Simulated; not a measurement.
Given:

BaTiO$_{3}$:
```cif
data_BaO3Ti
_chemical_formula_sum 'Ba1 Ti1 O3'
_space_group_name_H-M_alt 'P 1'
_space_group_IT_number 1
_cell_length_a 3.99407
_cell_length_b 3.99407
_cell_length_c 3.99407
_cell_angle_alpha 90.000
_cell_angle_beta 90.000
_cell_angle_gamma 90.000
loop_
_space_group_symop_operation_xyz
  'x, y, z'
loop_
_atom_site_label
_atom_site_type_symbol
_atom_site_fract_x
_atom_site_fract_y
_atom_site_fract_z
_atom_site_occupancy
Ba1 Ba 0.00000 0.00000 0.00000 1
Ti1 Ti 0.50000 0.50000 0.50000 1
O1 O 0.00000 0.50000 0.50000 1
O2 O 0.50000 0.50000 0.00000 1
O3 O 0.50000 0.00000 0.50000 1
```

This is the r²SCAN-relaxed structure.

Q: All from r²SCAN in a plane-wave PAW code, unless another level is named. Predict the Born charges (a third of the trace).

A: Ba +2.74, Ti +7.21, O -3.32 e.

Q: Next, the electronic dielectric constant ε∞ (DFPT)?

A: 6.04.

Q: What about the Bader charges?

A: Ba +1.57, Ti +2.32, O -1.30 e.

Space group Pm-3m (cubic perovskite). This is a known high-temperature phase of the composition, computed here at zero pressure and temperature. The cell was relaxed with r²SCAN under the symmetry of its start. At this level the phase is dynamically unstable (imaginary phonons). No spin polarisation was allowed. Spin–orbit coupling is left out wherever it is not named.

Potentials: the later of the program's two PAW sets.
